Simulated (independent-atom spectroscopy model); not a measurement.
Model calculation of the angle-resolved photoelectron peak ratio of a uniform film on a substrate, with effective attenuation lengths from TPP-2M inelastic mean free paths (nominal band gaps) corrected for elastic scattering by the single-scattering albedo, Dirac-Hartree-Slater cross sections, magic-angle geometry in the dipole approximation. Angles are from the surface normal. Film ZrO₂ (5.18 g/cm³) on Si (2.33 g/cm³), photon energy 9251.7 eV, peaks Zr 2s (film) and Si 1s (substrate).

Attenuation lengths: 8.89 nm for the film peak in the film, 9.69 nm for the substrate peak in the film and 12.1 nm in the substrate.

Task: The model is R = R∞·[1 − exp(−d/(L_f cos θ))]/exp(−d/(L_s cos θ)), with L_f and L_s the lengths of the film and substrate peaks in the film, and R∞ = 0.9284 the ratio of the two bulk signals. How thick is the film?

```
emission angle (°)  film/substrate ratio
                 0                 0.144
                10                 0.147
                20                 0.154
                30                 0.168
                40                 0.192
                45                 0.210
                50                 0.233
                55                 0.264
```

Result: d = 1.3 nm. At normal emission 1 − exp(−d/L_f) = 0.136 and exp(−d/L_s) = 0.874, which gives R ≈ 0.144.
